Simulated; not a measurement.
A starting guess for Cr$_{2}$N:

```yaml
crystal:
  lattice:
    - [2.67257, 0.00000, 0.00000]
    - [-1.33628, 2.31451, 0.00000]
    - [0.00000, 0.00000, 4.31141]
  atoms:
    - { symbol: N, position: [0.00000, 0.00000, 0.00000] }
    - { symbol: Cr, position: [0.33333, 0.66667, 0.25200] }
    - { symbol: Cr, position: [0.66667, 0.33333, 0.74800] }
```

Spin-polarised; directions of the starting spins, atom by atom: 0 ↑ ↑.

Task: What pressure and largest force component does PBEsol (plane waves, PAW) find here?

Result: 20.6 GPa and 1.12 eV/Å.

Task: Cell and atoms are relaxed under the start's symmetry. What changes?

Result: The volume grows by 6.3 % and the energy changes by -48 meV/atom; space group P-3m1. Structure at the end of this first relaxation, on a coarse k-mesh:
```yaml
crystal:
  lattice:
    - [2.79827, 0.00000, 0.00000]
    - [-1.39913, 2.42337, 0.00000]
    - [0.00000, 0.00000, 4.18226]
  atoms:
    - { symbol: N, position: [0.00000, 0.00000, 0.00000] }
    - { symbol: Cr, position: [0.33333, 0.66667, 0.24768] }
    - { symbol: Cr, position: [0.66667, 0.33333, 0.75232] }
```

A made-up cell: these elements were put on the sites of a structure type; neither database checked (COD, Materials Project) lists it. COD files the formula under space group No. 162. Whether it is the stable phase at ambient conditions was not checked. The PBEsol relaxation kept the symmetry of its start; whether a distortion lowers the energy is not shown. The workflow began spin-polarised and lost its moments.

Potentials: the earlier of the program's two PAW sets. The files were generated under PBE; for other functionals the program regenerates the frozen cores, and for LDA and PBEsol the local potential too.
